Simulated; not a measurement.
Values for one crystal, relaxed and computed with r²SCAN (plane waves, PAW); other levels are named.

```yaml
volume_per_atom: 13.77 Å³
electronic_character: metallic (no gap)
Formation energy from the elements (no fitted shifts): 1.3 kJ/mol-atom
Density of states at the Fermi level: 0.96 states/eV per atom (mean over ±0.08 eV)
```

**Question.** Pick the material that matches.
A) AlCo, CsCl type
B) AlPt, rock salt
C) Mo3Ir, Cu3Au type
D) CoIrPt, P3m1 (Co on 1a, Pt on 1b, Ir on 1c)

**Answer.** D, CoIrPt, P3m1 (Co on 1a, Pt on 1b, Ir on 1c)

The start of the workflow was typed in or built on a structure type; neither database checked (COD, Materials Project) lists it. Its standing as an ambient phase is unchecked. The r²SCAN relaxation kept the symmetry of its start; whether a distortion lowers the energy is not shown. Magnetic state: ferromagnetic, chosen from 3 collinear starts compared on coarse meshes (ties went to the first, and starts can fall back to one state), not a proven ground state. Other orbital occupations within this spin state were not tried. The references are the lowest solids computed at this level, not always the standard phases. Scalar-relativistic: spin–orbit coupling is off unless named, which matters more the heavier the elements.

Potentials: the earlier of the program's two PAW sets.
